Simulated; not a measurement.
Problem. Each is relaxed and computed with PBEsol in a plane-wave PAW code. Which is the only metal?
A) BAs, P6_422 (B on 3c, As on 3d)
B) B2O3, P3_121 (B on 6c, O on 6c, O on 3a)
C) ScB2, MoSi2 or CaC2 type
D) SiBCN, P3m1 (B on 1b, Si on 1c, C on 1b, N on 1c)

Solution. C, ScB2, MoSi2 or CaC2 type. ScB2: metal; BAs: gap 0.31 eV (indirect); SiBCN: gap 2.40 eV (indirect); B2O3: gap 6.37 eV (indirect). Constructed cells (a structure type filled with these elements, in neither database checked): ScB2, MoSi2 or CaC2 type. Typed or built starts, not in the databases checked: BAs, P6_422 (B on 3c, As on 3d); SiBCN, P3m1 (B on 1b, Si on 1c, C on 1b, N on 1c). Not the usual ambient phase: BAs, P6_422 (B on 3c, As on 3d). Standing as an ambient phase not checked: B2O3, P3_121 (B on 6c, O on 6c, O on 3a). Unstable at this level: ScB2, MoSi2 or CaC2 type. All cells were relaxed under the symmetry of their starts (and spin orders); stability against distortions was not tested throughout. Rows with no word on spin ran without spin polarisation. Spin–orbit coupling is left out wherever it is not named.

Potentials: the earlier of the program's two PAW sets. The files were generated under PBE; for other functionals the program regenerates the frozen cores, and for LDA and PBEsol the local potential too.
